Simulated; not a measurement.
CuI:
```cif
data_CuI
_chemical_formula_sum 'Cu1 I1'
_space_group_name_H-M_alt 'Pm-3m'
_space_group_IT_number 221
_space_group_name_Hall '-P 4 2 3'
_cell_length_a 3.53927
_cell_length_b 3.53927
_cell_length_c 3.53927
_cell_angle_alpha 90.000
_cell_angle_beta 90.000
_cell_angle_gamma 90.000
loop_
_atom_site_label
_atom_site_type_symbol
_atom_site_symmetry_multiplicity
_atom_site_Wyckoff_symbol
_atom_site_fract_x
_atom_site_fract_y
_atom_site_fract_z
_atom_site_occupancy
Cu1 Cu 1 a 0.00000 0.00000 0.00000 1
I1 I 1 b 0.50000 0.50000 0.50000 1
```

This is the PBEsol-relaxed structure.

Problem. All from PBEsol in a plane-wave PAW code, unless another level is named. Predict the electronic character.

Solution. metallic (no gap).

Problem. Give the density of states at the Fermi level.

Solution. 0.79 states/eV per atom (mean over ±0.08 eV).

Problem. And the gap with spin–orbit coupling?

Solution. none (metallic).

The start of the workflow was typed in or built on a structure type; neither database checked (COD, Materials Project) lists it. It is not the phase usual at ambient conditions (space group No. 216). Symmetry was held in the PBEsol relaxation. At this level the phase is dynamically unstable (imaginary phonons). The workflow began spin-polarised and lost its moments. Its formation energy is positive at this level, so the cell may be metastable or incomplete. Spin–orbit coupling is left out wherever it is not named.

Potentials: the earlier of the program's two PAW sets. The files were generated under PBE; for other functionals the program regenerates the frozen cores, and for LDA and PBEsol the local potential too.
